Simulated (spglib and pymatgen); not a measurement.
**CaSi3Pt in I4mm**

Space group I4mm (No. 107); a = b = 4.2303 Å, c = 9.8433 Å, α = β = γ = 90.00°

| atom | site | symmetry | x | y | z |
|---|---|---|---|---|---|
| Ca | 2a | 4mm | 0.0000 | 0.0000 | 0.0020 |
| Si | 2a | 4mm | 0.0000 | 0.0000 | 0.4024 |
| Si | 4b | 2mm. | 0.0000 | 0.5000 | 0.2614 |
| Pt | 2a | 4mm | 0.0000 | 0.0000 | 0.6443 |

The cell is strained by +3 % along [110]; perpendicular directions and fractional coordinates are kept.

Task: Which space group has the crystal after this change?

Result: Orthorhombic, point group mm2 (order 4, from 8), Pearson symbol oF20. Sites in one of the equivalent settings:

Space group Fmm2 (No. 42); a = 5.982 Å, b = 6.162 Å, c = 9.843 Å, α = β = γ = 90.00°

| atom | site | symmetry | x | y | z |
|---|---|---|---|---|---|
| Ca | 4a | mm2 | 0.0000 | 0.0000 | 0.0020 |
| Si | 4a | mm2 | 0.0000 | 0.0000 | 0.4024 |
| Si | 8b | ..2 | 0.2500 | 0.2500 | 0.2614 |
| Pt | 4a | mm2 | 0.0000 | 0.0000 | 0.6443 |

Coordinates from mp-1069604 of the Materials Project (computed, not measured). Worked out with spglib and pymatgen to 0.01 Å.
